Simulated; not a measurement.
# AlH3 and its competing phases

Level of theory: DFT PBE, scalar-relativistic, plane waves, PAW. All cells share a 420 eV cutoff and Γ-centred k meshes spaced at most about 0.3 Å⁻¹ (2π included). No spin polarisation.

Formation energies are uncorrected and refer to the elements' standard structures at the same level (H₂ as a molecule).

All energies are static (0 K, no zero-point motion). With hydrogen, zero-point motion can shift formation energies by some tens of meV/atom.

The competitors are the elements and 1 reference phase of this chemical system (from databases or known types: AlH3), relaxed at the same level; other known phases may be missing.

The candidate was reached from: 6-connected net, bridging atoms on its edges.

```
Al H
1.0
     6.58080    0.00000    0.00000
    -3.29040    5.69914    0.00000
     0.00000    0.00000    3.42976
Al H
3 9
Direct
  0.50000 0.00000 0.00000
  0.50000 0.50000 0.00000
  0.00000 0.50000 0.00000
  0.50000 0.00000 0.50000
  0.58709 0.79355 0.00000
  0.41291 0.20645 0.00000
  0.20645 0.79355 0.00000
  0.79355 0.20645 0.00000
  0.50000 0.50000 0.50000
  0.20645 0.41291 0.00000
  0.79355 0.58709 0.00000
  0.00000 0.50000 0.50000
```

Question: Where does it stand against these competitors?

Answer: Too close to call. Its formation energy is -0.002 eV/atom. The lowest competing phase at this composition is this:

| phase | space group | source | share of atoms | ΔE_f (eV/atom) |
| --- | --- | --- | --- | --- |
| AlH3 | R-3c (No. 167) | Materials Project | 1.0000 | -0.003 |

The candidate lies level with this phase within the noise. The candidate matches no cell in the subsets of the Crystallography Open Database and the Materials Project at hand. Checks: imaginary modes on a 1×1×2 q mesh (to 209i cm⁻¹). So it is a saddle point, neither stable nor metastable.
